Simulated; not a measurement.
Input:

Input:
```yaml
crystal:
  lattice:
    - [1.837121281, -7.2853504706, 0.0]
    - [1.837121281, 7.2853504706, 0.0]
    - [0.0, 0.0, 3.656156218]
  atoms:
    - { symbol: Si, position: [0.945980011, 0.054019989, 0.75] }
    - { symbol: Si, position: [0.054019989, 0.945980011, 0.25] }
    - { symbol: Si, position: [0.2498579558, 0.7501420442, 0.75] }
    - { symbol: Si, position: [0.7501420442, 0.2498579558, 0.25] }
    - { symbol: Zr, position: [0.6047744863, 0.3952255137, 0.75] }
    - { symbol: Zr, position: [0.3952255137, 0.6047744863, 0.25] }
kpoints:
  mp_grid: { grid: [12, 12, 11] }
  band_path:
    path:
      - [[0.0, 0.0, 0.0], [-0.5, 0.5, 0.0], [-0.2658969851, 0.7341030149, 0.0]]  # Γ-Y-C_0
      - [[0.2658969851, 0.2658969851, 0.0], [0.0, 0.0, 0.0], [0.0, 0.0, 0.5], [0.2658969851, 0.2658969851, 0.5]]  # Σ_0-Γ-Z-A_0
      - [[-0.2658969851, 0.7341030149, 0.5], [-0.5, 0.5, 0.5], [-0.5, 0.5, 0.0]]  # E_0-T-Y
      - [[0.0, 0.0, 0.0], [0.0, 0.5, 0.0], [0.0, 0.5, 0.5], [0.0, 0.0, 0.5], [-0.5, 0.5, 0.5]]  # Γ-S-R-Z-T
    npoints: 10
basis: { xc_grid: 2 }
hamiltonian:
  xc: pbesol
  pseudopotentials: { kind: paw }
scf:
  n_extra_bands: 12
  convergence: { dr2_threshold: 0.0000000001 }
  occupations: { method: gaussian, width: 0.05 }
checkpoint: { write: metal.run }
output:
  forces: true
  stress: true
  eigenvalues: true
  cutoff_correction: 700 eV
  dos:
    e_range: [-15.0, 12.0]
    de: 0.05
    nscf_kmesh: { grid: [17, 17, 17] }
    projected: { site_lists: { cell: [Si, Zr] } }
```

Output (shortened):

```
basis.fft_grid_basis auto: the FFT boxes are laid along the combinations [[1, 1, 0], [0, 1, 0], [0, 0, 1]] of the cell's own vectors, 3.674, 7.513 and 3.656 Å …
Pseudopotential: Si, paw, valence charge 4
Pseudopotential: Zr, paw, valence charge 12
Functional definition: PBEsol
Crystal: 6 atoms, lattice volume = 97.869 Å³
Basis set: ecut = 420 eV, 1923 PW (Γ), FFT grids on a1+a2, a2, a3, exchange–correlation on 50×108×50 points (8 copies of the dense FFT grid, shifted against one another)
Bands: 32, of which v1, the nominal top of the filled ones, is band 20 counted from 1 (19 counted from 0)
Symmetry: 8 space group operations
Space group: Cmcm (ITA 63), of the structure as read, at distance tolerance 4.6e-5 Å
k-points: 258 of 1584
SCF iter   1: F=—  HF=-10747.812346 eV  |F-HF|=—  |Δ(HF+E_count)|=         —  Δρ=3.94e-3  dr2=3.19e-2  ethr=1.77e-3  ⟨swp⟩=5.3  Hψ=38354  notcnv=0  defer=204
preconditioner: auto → Kerker (q_TF=auto, 2.350 Å⁻¹)
SCF iter   2: F=—  HF=-10747.808114 eV  |F-HF|=—  |Δ(HF+E_count)|=   4.23e-3  Δρ=2.05e-3  dr2=8.02e-3  ethr=7.98e-5  ⟨swp⟩=1.3  Hψ=10425  notcnv=0  defer=617
SCF iter   3: F=—  HF=-10747.807039 eV  |F-HF|=—  |Δ(HF+E_count)|=   1.07e-3  Δρ=3.91e-4  dr2=2.91e-4  ethr=2.00e-5  ⟨swp⟩=2.2  Hψ=8499  notcnv=0  defer=617
SCF iter   4: F=—  HF=-10747.806984 eV  |F-HF|=—  |Δ(HF+E_count)|=   5.49e-5  Δρ=7.41e-5  dr2=1.32e-5  ethr=7.26e-7  ⟨swp⟩=2.4  Hψ=10169  notcnv=0  defer=617
SCF iter   5: F=—  HF=-10747.806967 eV  |F-HF|=—  |Δ(HF+E_count)|=   1.69e-5  Δρ=2.07e-5  dr2=5.35e-7  ethr=3.29e-8  ⟨swp⟩=2.2  Hψ=10018  notcnv=0  defer=617
SCF iter   6: F=—  HF=-10747.806967 eV  |F-HF|=—  |Δ(HF+E_count)|=   5.59e-8  Δρ=2.85e-6  dr2=1.20e-8  ethr=1.34e-9  ⟨swp⟩=2.1  Hψ=10772  notcnv=0  defer=617
SCF iter   7: F=—  HF=-10747.806967 eV  |F-HF|=—  |Δ(HF+E_count)|=   1.49e-9  Δρ=5.44e-7  dr2=4.33e-10  ethr=3.00e-11  ⟨swp⟩=2.3  Hψ=10450  notcnv=0  defer=617
SCF iter   8: F=-10747.806967 eV  HF=-10747.806967 eV  |F-HF|=1.09e-11  |Δ(HF+E_count)|=  4.55e-11  Δρ=1.01e-7  dr2=1.54e-11  ethr=1.00e-12  ⟨swp⟩=9.0  Hψ=35220  notcnv=0
SCF 1 converged in 8 iterations: F = -10747.806967 eV  dr2 = 1.54e-11
NSCF: frozen V_eff on 114 k-points
NSCF: frozen V_eff on 729 k-points
SCF converged after 8 iterations
Free energy (F): -10747.806967 eV
Harris-Foulkes:  -10747.806967 eV  (|F-HF|=1.09e-11)
Internal energy: -10747.805443 eV  (E = F + TS)
E sigma→0 (E₀):  -10747.806205 eV
Entropy (-TS):   -0.001524 eV (-0.254 meV/atom)
Estimated correction to a cutoff of 700 eV: -0.002198 eV
Fermi energy:    12.952837 eV
--- Per-component energies (eV) ---
  E_band       = -111.482162
  E_kinetic    = 839.420352
  E_local      = -1507.085457  (includes V_loc(G=0)·N_el)
  E_nonlocal   = 265.414688
  E_hartree    = 520.749853
  E_xc         = -547.223329
  E_vxc        = -578.037662  (∫ρ·V_xc dr)
  E_paw        = -7795.659503  (= ΣΔE_a)
  E_vpaw       = -172.693764  (= ΣTr[D̂ρ^β])
  E_aug_tail   = 0.000071  (compensation charges beyond the density's cutoff)
  E_ewald      = -2523.879801
  E_core_change = 0.457684  (= ΣΔE_core)
  E_smearing   = -0.001524  (= −TS)
  E_closure    = 0.000000  (closes the sum)
  Σ components = -10747.806967   (vs F -10747.806967, Δ=0.00e0)
  [band-id]    e_kinetic+e_local+e_nonlocal+2·e_hartree+e_vxc+e_vpaw+e_augmentation_tail = -111.482067   (vs E_band -111.482162, Δ=9.50e-5)
--- Forces (eV/Å), atoms counted from 1 ---
  atom   1  Si     0.00000000     0.00052905     0.00000000
  atom   2  Si     0.00000000    -0.00052905     0.00000000
  atom   3  Si     0.00000000    -0.00004808     0.00000000
  atom   4  Si     0.00000000     0.00004808     0.00000000
  atom   5  Zr     0.00000000    -0.00096872     0.00000000
  atom   6  Zr     0.00000000     0.00096872     0.00000000
  max |Σ_I F_I| component: 0.00e0 eV/Å
--- Stress (GPa, compression-positive) ---
       -0.005692       0.000000       0.000000
        0.000000       0.003147       0.000000
        0.000000       0.000000       0.001552
  P = ⅓ Tr σ = -0.0003 GPa (-0.003 kbar)
--- Band table (eV; the first three rows and the last of 258) ---
  k-point 0: bands = ["-35.6176", "-35.6023", "-13.9175", "-13.7563", "-13.7299", "-13.7245", "-13.7078", "-13.6618", "0.6739", "2.4870", "4.9744", "9.2517", "9.8585", "9.9795", "10.1230", "10.4680", "10.5444", "10.5585", "10.6232", "12.9616", "14.0381", …
  k-point 1: bands = ["-35.6165", "-35.6018", "-13.9128", "-13.7542", "-13.7404", "-13.7288", "-13.7088", "-13.6777", "0.7750", "2.5575", "5.0794", "8.6537", "9.1609", "10.0448", "10.1782", "10.4914", "10.5563", "10.7146", "11.1042", "13.3366", "13.5362", …
  k-point 2: bands = ["-35.6133", "-35.6004", "-13.9007", "-13.7813", "-13.7485", "-13.7262", "-13.7189", "-13.7138", "1.0739", "2.7685", "5.3684", "7.5680", "8.0670", "10.1665", "10.3269", "10.5285", "10.5388", "10.8860", "11.7331", "12.8187", "13.3843", …
  k-point 257: bands = ["-35.6005", "-35.5984", "-13.9157", "-13.9145", "-13.7675", "-13.7526", "-13.7259", "-13.7216", "3.3895", "3.5764", "4.3221", "4.4853", "8.7994", "9.3615", "9.8234", "10.1689", "10.6185", "10.7996", "11.6765", "12.3760", "12.7252", …
```

Cost: about 2.2 core-minutes (a rough figure) on shared cores.

The cell was relaxed with PBEsol under the symmetry of its start. The run is not spin-polarised. Scalar-relativistic: spin–orbit coupling is off unless named, which matters more the heavier the elements.

Potentials: the later of the program's two PAW sets.

The program is a plane-wave DFT code.
